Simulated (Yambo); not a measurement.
```
CELL_PARAMETERS angstrom
      3.70677    -3.72615     0.00000
      3.70677     3.72615     0.00000
     -3.10933     0.00000     6.59242
ATOMIC_POSITIONS crystal
  H  0.81093 0.93053 0.10084
  H  0.18907 0.06947 0.89916
  H  0.06947 0.18907 0.39916
  H  0.93053 0.81093 0.60084
  O  0.83272 0.40574 0.16002
  O  0.16728 0.59426 0.83998
  O  0.59426 0.16728 0.33998
  O  0.40574 0.83272 0.66002
  P  0.81780 0.18220 0.25000
  P  0.18220 0.81780 0.75000
  K  0.35698 0.64302 0.25000
  K  0.64302 0.35698 0.75000
```

Response from Yambo on norm-conserving PBEsol (Quantum ESPRESSO, 84 Ry, scalar-relativistic) bands: 4×4×2 mesh, 134 bands, 3 Ry local-field block, 0.2 eV broadening.

Give the static electronic dielectric constant without and with local fields along each axis.


```
field along  ε(0), independent particles  ε(0), RPA with local fields  refractive index √ε
-----------  ---------------------------  ---------------------------  -------------------
x                                   2.65                         2.27                 1.51
y                                   2.59                         2.21                 1.49
z                                   2.53                         2.21                 1.49
```
Electronic (clamped-ion) response only. PBEsol gaps are usually too small, which raises these values. Convergence of the RPA response with its 4×4×2 mesh was not tested. x, y and z are Cartesian axes of the cell as given.

Geometry of the Materials Project entry, not relaxed at this level.

The structure is a Materials Project entry; no match was found in the copy of COD used, and its stability was not checked.
